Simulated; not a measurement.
Ca3PN (anti-perovskite)

Space group Pm-3m (No. 221); a = b = c = 4.699 Å, α = β = γ = 90.00°

```json
[
 {"atom": "Ca", "site": "3c", "symmetry": "4/mm.m", "x": "0.0000", "y": "0.5000", "z": "0.5000"},
 {"atom": "P", "site": "1a", "symmetry": "m-3m", "x": "0.0000", "y": "0.0000", "z": "0.0000"},
 {"atom": "N", "site": "1b", "symmetry": "m-3m", "x": "0.5000", "y": "0.5000", "z": "0.5000"}
]
```

E(V) scan at fixed shape, V₀ the volume above. Symmetry pins the atoms to their sites.

Method: r2SCAN (plane waves to 500 eV, PAW, scalar-relativistic). k mesh 7×7×7 (Γ-centred), Fermi-Dirac smearing 0.05 eV. E stands for the smeared free energy. Compression counts positive. Ca3PN was relaxed with its symmetry unable to fall. ΔE is measured from the relaxed starting cell.

| a (Å) | ΔE (meV/atom) | P (GPa) |
|---|---|---|
| 4.5371 | 52.9 | 8.94 |
| 4.5787 | 28.4 | 6.26 |
| 4.6196 | 12.1 | 3.90 |
| 4.6598 | 2.9 | 1.82 |
| 4.6993 | 0.0 | -0.01 |
| 4.7381 | 2.7 | -1.62 |
| 4.7763 | 10.3 | -3.04 |
| 4.8140 | 22.2 | -4.29 |
| 4.8510 | 37.9 | -5.39 |

What the scan shows:

- Pressure at the smallest volume = 8.94 GPa
- Energy cost of the largest compression = 52.9 meV/atom
- Energy cost of the largest expansion = 37.9 meV/atom
- Bulk modulus B₀ (third-order Birch-Murnaghan fit) = 68.6 GPa
- Pressure derivative B₀′ (fit) = 4.1
- Equilibrium volume of the fit = 20.75 Å³/atom
- Pressure for 5 % compression (fit) = 3.9 GPa

(A scan under strain: stresses follow from slopes of the energy per volume, elastic moduli from its curvatures.)
